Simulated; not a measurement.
Al3Pt2 (space group P-3m1)

```yaml
crystal:
  lattice:
    - [4.20424, 0.00000, 0.00000]
    - [-2.10212, 3.64098, 0.00000]
    - [0.00000, 0.00000, 5.18444]
  atoms:
    - { symbol: Al, position: [0.00000, 0.00000, 0.00000] }
    - { symbol: Al, position: [0.33333, 0.66667, 0.64663] }
    - { symbol: Al, position: [0.66667, 0.33333, 0.35337] }
    - { symbol: Pt, position: [0.33333, 0.66667, 0.16465] }
    - { symbol: Pt, position: [0.66667, 0.33333, 0.83535] }
```

E(V) scan at fixed shape, V₀ the volume above. The atoms relax within the cell's symmetry.

These are PBEsol (plane waves to 420 eV, PAW, scalar-relativistic) values and carry that method's errors. k mesh 13×13×9 (Γ-centred), Fermi-Dirac smearing 0.05 eV. The energy includes the smearing's −TS. Stress and pressure are positive under compression. With the shape held, the modulus is that of even scaling; a crystal free to change shape is softer. Al3Pt2 is run without spin polarisation. Al3Pt2 was relaxed with its symmetry unable to fall. Spin-orbit coupling is left out, though Pt is heavy. This structure of Al3Pt2 comes from the Materials Project and wasn't matched to a measured cell, so whether it has been observed is unchecked. ΔE is measured from the relaxed starting cell. The last digit holds for this mesh only.

```tsv
V (Å³/atom)	ΔE (meV/atom)
13.333	289.3
13.968	149.6
14.602	61.3
15.237	withheld
15.872	0.0
16.507	12.2
17.142	45.5
17.777	95.6
18.412	158.9
```

Q: Fit a third-order Birch-Murnaghan form (E₀, V₀, B₀, B₀′ free) to the given rows and predict ΔE at V = 15.237.

A: Least squares on the 8 given rows: ΔE = E₀ + (9V₀B₀/16)·y²·[2 + (B₀′ − 4)y], y = (V₀/V)^(2/3) − 1, with V₀ = 15.874 Å³/atom, B₀ = 165.1 GPa (160.2 GPa = 1 eV/Å³; the term in eV is multiplied by 1000), B₀′ = 4.55, E₀ = 0.12 meV/atom; root-mean-square residual 0.12 meV/atom. At 15.237 the fit gives 14.3 meV/atom; the calculation gives 14.2 meV/atom, so the interpolation is off by 0.1 (+0.7 %). For the pressure the fit gives 7.4 GPa against the computed 7.4 GPa.

(Under strain, the slope of the energy per volume gives the stress and its curvature an elastic modulus.)
